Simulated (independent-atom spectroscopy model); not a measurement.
# Electron backscattering and penetration of Dy₃Co

Material: Dy₃Co, density 9.016 g/cm³ (from a DFT-relaxed cell). Monte Carlo simulation with 6000 electron tracks, free-atom Dirac elastic cross sections and the Joy-Luo stopping power; no straggling, secondaries or channelling.

Beam tilt 60° from the normal.

```tsv
beam (keV)	backscatter coefficient	mean exit energy / beam energy	depth holding 99 % of tracks (nm)	median deposition depth (nm)	radius holding 90 % of exits (nm)
3	0.58	0.76	58	13	33
25	0.61	0.83	1400	370	760
30	0.61	0.84	1900	520	1000
```

Run: 1.3 s of CPU time on 1 thread of Intel(R) Xeon(R) Processor @ 2.60GHz (shared host), peak memory 0.87 GiB.
